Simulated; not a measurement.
Here is the system:

Ga3NO3:
```
Ga3NO3
1.0
   -2.98915     4.17930     2.99613
    2.98915    -4.17930     2.99613
    2.98915     4.17930    -2.99613
Ga O N
6 6 2
Direct
  0.75874   0.75472   0.50402
  0.25070   0.25472   0.49598
  0.76907   0.26907   0.50000
  0.76907   0.76907   0.00000
  0.12449   0.48890   0.13558
  0.35332   0.98890   0.86442
  0.50054   0.26327   0.73728
  0.50101   0.73785   0.74239
  0.50101   0.25862   0.26316
  0.52599   0.76327   0.26272
  0.99546   0.75862   0.25761
  0.99546   0.23785   0.73684
  0.96399   0.72757   0.73642
  0.99115   0.22757   0.26358
```

This is the PBE-relaxed structure.

Q: All from PBE (plane waves, PAW), unless another level is named. Predict the formation energy from the elements (no fitted shifts).

A: -1.35 eV/atom.

Q: And the electron effective mass?

A: 0.19 mₑ (isotropic).

Q: Predict the band gap.

A: 0.94 eV (direct).

Q: And the valence-band maximum?

A: at Γ.

Space group Ima2. The start of the workflow was typed in or built on a structure type; neither database checked (COD, Materials Project) lists it. Its standing as an ambient phase is unchecked. The cell was relaxed with PBE under the symmetry of its start; whether a distortion lowers the energy is not shown. The references are the lowest solids computed at this level, not always the standard phases (solids in place of the gases). Scalar-relativistic: spin–orbit coupling is off unless named, which matters more the heavier the elements.

Potentials: the earlier of the program's two PAW sets.
